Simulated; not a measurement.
Given:

LaAlO$_{3}$:
```xyz
5
Lattice="3.7715 0.0000 0.0000 0.0000 3.7715 0.0000 0.0000 0.0000 3.7715" Properties=species:S:1:pos:R:3 pbc="T T T"
La     1.8858     1.8858     1.8858
Al     0.0000     0.0000     0.0000
O      0.0000     1.8858     0.0000
O      1.8858     0.0000     0.0000
O      0.0000     0.0000     1.8858
```

This is the PBEsol-relaxed structure.

### Question
All from PBEsol in a plane-wave PAW code, unless another level is named. Predict the Young's modulus.

### Answer
342 GPa.

### Question
What about the elastic constants (relaxed ions, GPa)?

### Answer
C11 = 360, C12 = 131, C44 = 159.

Space group Pm-3m (cubic perovskite). This is a known high-temperature phase of the composition, computed here at zero pressure and temperature. The cell was relaxed with PBEsol under the symmetry of its start. At this level the phase is dynamically unstable (imaginary phonons). Spin–orbit coupling is left out wherever it is not named.

Potentials: the earlier of the program's two PAW sets. The files were generated under PBE; for other functionals the program regenerates the frozen cores, and for LDA and PBEsol the local potential too.
